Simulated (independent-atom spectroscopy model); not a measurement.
Simulated: angle-resolved photoelectron peak ratio of a uniform film on a substrate, with effective attenuation lengths from TPP-2M inelastic mean free paths (nominal band gaps) corrected for elastic scattering by the single-scattering albedo, Dirac-Hartree-Slater cross sections, magic-angle geometry in the dipole approximation. Angles are from the surface normal. Film LiNbO₃ (4.5 g/cm³) on GaN (6.15 g/cm³), photon energy 1486.7 eV, peaks O 1s (film) and Ga 2p3/2 (substrate).

Attenuation lengths: 1.69 nm for the film peak in the film, 0.800 nm for the substrate peak in the film and 0.707 nm in the substrate.

**Question.** The model is R = R∞·[1 − exp(−d/(L_f cos θ))]/exp(−d/(L_s cos θ)), with L_f and L_s the lengths of the film and substrate peaks in the film, and R∞ = 0.4064 the ratio of the two bulk signals. How thick is the film?

```
emission angle (°)  film/substrate ratio
                 0                  2.95
                10                  3.08
                20                  3.55
                30                  4.58
                40                  6.93
                45                  9.29
                50                  13.5
                55                  21.9
```

**Answer.** d = 1.9 nm. At normal emission 1 − exp(−d/L_f) = 0.675 and exp(−d/L_s) = 0.0931, which gives R ≈ 2.95.
